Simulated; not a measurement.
## All-electron single point on V₂W

System: V2W in a generated model structure, strained or displaced out of its symmetry, 3 atoms, 20.56 Å³ an atom.

Lattice vectors (Å):
```
-2.1561  1.5139 -3.5246
-0.8711 -2.6404 -3.6575
-4.0034 -1.7006 -0.8444
```

| atom | x | y | z (fractional) |
| --- | --- | --- | --- |
| W1 | 0.5338 | 0.0331 | 0.9324 |
| V2 | 0.7382 | 0.2754 | 0.1892 |
| V3 | 0.2258 | 0.8089 | 0.6301 |

Calculated by all-electron LAPW (development build of 0.2): PBE, scalar-relativistic, point nuclei, basis target 0.25 meV an atom. Sampling: 2×2×2 (shift 0.5, 0.5, 0.5) k-points, Fermi–Dirac smearing of 0.15 eV. Collinear spin, started from 0, 3, -3 μB on the atoms as listed. This is a sparse mesh, and the values belong to it. A lower state of the open shells, or another order of moments, may exist. Atoms are numbered as listed.

Task: What forces and stress does this run give? Where do the moments end?

Result: 
Forces in eV/Å:
```
W1   1.406 -0.635  0.520
V2   0.053 -0.454 -0.634
V3  -1.458  1.089  0.115
```

Pressure -13.98 GPa; stress xx yy zz yz xz xy (GPa, compression positive): -10.79 -13.96 -17.20 -0.37 -1.75 -3.28.

Absolute spin moment 2.82 μB a cell, net 0.12; in the spheres V2 1.21, V3 -1.05.

Run time: the PBE single point behind this (3 atoms in its input) took 2.9 min on one thread (processor not recorded). Command: `dft run in.yaml --backend cpu --pin off --plain --threads 1 --events-out e.ndjson --runs-dir o`. The host was shared with other jobs, which can slow a run.
